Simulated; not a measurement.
**From the elastic tensor of Ti2Al3Ni to moduli and sound speeds**

Computed with DFT PBE, scalar-relativistic, plane waves, PAW. Plane waves to 420 eV; Γ-centred k mesh 14×14×4; Fermi-Dirac smearing of 0.15 eV. No spin polarisation.

Space group P4/mmm (No. 123), tetragonal, a = 2.845 Å, c = 11.017 Å. Around Ti lie 8 Al at 2.84–2.85 Å and 4 Ti at 2.84 Å; around Al on a site of symmetry 4mm lie 4 Ni at 2.50 Å, 4 Ti at 2.84 Å and 5 Al at 2.84–2.96 Å; Al on a site of symmetry 4/mmm is surrounded by 4 Al at 2.84 Å and 8 Ti at 2.85 Å; Ni is surrounded by 8 Al at 2.50 Å and 4 Ni at 2.84 Å.

The structure comes from a generated guess, relaxed at this level; another structure or a mixture of phases may lie lower. In a metal, frequencies and elastic constants depend on the k mesh and the smearing, soft modes and shear constants most.

Relaxed-ion constants (GPa, on the Cartesian axes of the calculation):
C11 = 199.0, C12 = 74.8, C13 = 97.5, C22 = 199.0, C23 = 97.5, C33 = 170.8, C44 = 113.2, C55 = 113.2, C66 = 66.6 GPa; the others vanish.

Density 4.383 g/cm³; 6 atoms in 89.17 Å³.

With S = C⁻¹: B_V = (C11+C22+C33+2(C12+C13+C23))/9, G_V = (C11+C22+C33−C12−C13−C23+3(C44+C55+C66))/15, 1/B_R = S11+S22+S33+2(S12+S13+S23), 15/G_R = 4(S11+S22+S33−S12−S13−S23)+3(S44+S55+S66); Hill is their mean. Then v_l = √((B+4G/3)/ρ), v_t = √(G/ρ), v_m = [(2/v_t³+1/v_l³)/3]^(−1/3) and Θ = (ħ/k_B)·v_m·(6π²n/V)^(1/3) for n atoms in the volume V; E = 9BG/(3B+G), ν = (3B−2G)/(2(3B+G)) and A^U = 5G_V/G_R + B_V/B_R − 6.

| Property | Result |
| --- | --- |
| Bulk modulus, Voigt / Reuss / Hill | 123.2 / 123.1 / 123.1 GPa |
| Shear modulus, Voigt / Reuss / Hill | 78.5 / 66.3 / 72.4 GPa |
| Young's modulus | 182 GPa |
| Poisson ratio | 0.254 |
| Pugh ratio B/G | 1.70 (under 1.75, the rule of thumb for brittle) |
| Universal anisotropy index | 0.92 |
| Longitudinal and transverse sound speeds | 7080 and 4064 m/s |
| Debye temperature from the mean sound speed | 547 K |

Run time: the PBE elastic-constant run behind this (6 atoms in its input) took 38 min of wall time on one thread of Intel Xeon at 2.5 GHz (Skylake/Cascade Lake), with a peak memory of 0.9 GiB. The command was `dft run input.yaml --threads 1 --pin off --max-ram 2560MiB --backend cpu --events-out ev --progress --plain --runs-dir out`. The host was shared with other jobs. The program was a development build.
